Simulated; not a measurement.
SrAg₅:
```
SrAg5
1.0
    5.75416     0.00000     0.00000
   -2.87708     4.98325     0.00000
    0.00000     0.00000     4.66953
Sr Ag
1 5
Cartesian
  0.00000   0.00000   0.00000
  2.87708   1.66108   0.00000
  0.00000   3.32216   0.00000
  2.87708   0.00000   2.33476
  1.43854   2.49162   2.33476
 -1.43854   2.49162   2.33476
```

Relaxed with PBE.

Task: Map the electron localisation function on the plane through (0.000, 0.000, 0.000) spanned by u = [1, 1, 0] and v = [1, -1, 0] in lattice vectors, from DFT-PBE with PAW potentials.

Result: x is the fraction of u, y of v (the angle between them is 90°; rows are the nearest grid lines); atoms in the plane: Sr at (0.00, 0.00), Sr at (0.50, 0.50), Ag at (0.00, 0.67), Ag at (0.50, 0.17), Ag at (0.00, 0.33), Ag at (0.50, 0.83).
```
|006998300112111111211003899600|
|899995101122222222221101599998|
|999852001222233332222100258999|
|111000122234667766432221000111|
|111112222245789987542222211111|
|322222111123566665321111222223|
|443321111122344443221111123344|
|876542212222222222222212245678|
|987643222110000000011222346789|
|555432210002578875200012234555|
|333222210137999999731012222333|
|111221101599962269995101122111|
|111221101599962269995101122111|
|333222210137999999731012222333|
|555432210002578875200012234555|
|987643222110000000011222346789|
|876542212222222222222212245678|
|443321111122344443221111123344|
|322222111123566665321111222223|
|111112222245789987542222211111|
|111000122234667766432221000111|
|999852001222233332222100258999|
|899995101122222222221101599998|
|006998300112111111211003899600|
```
Scale: ten equal steps from 0.007 (start of '0') to 0.866 (end of '9'), in the order '0123456789'; x runs from 0.000 to 1.00, y from 0.000 (bottom) to 1.00 (top).

The density is the valence pseudo-density with augmentation charge, so density and ELF within about 1 Å of a nucleus are not all-electron values.

Space group P6/mmm. The first step of the workflow began from a Materials Project structure, measured or hypothetical; the Crystallography Open Database files this formula in space group No. 191, but the cells were not matched. Its standing as an ambient phase is unchecked. Symmetry was held in the PBE relaxation; of distortions, only those at the zone centre were tested. No spin polarisation was allowed.

Potentials: the later of the program's two PAW sets.
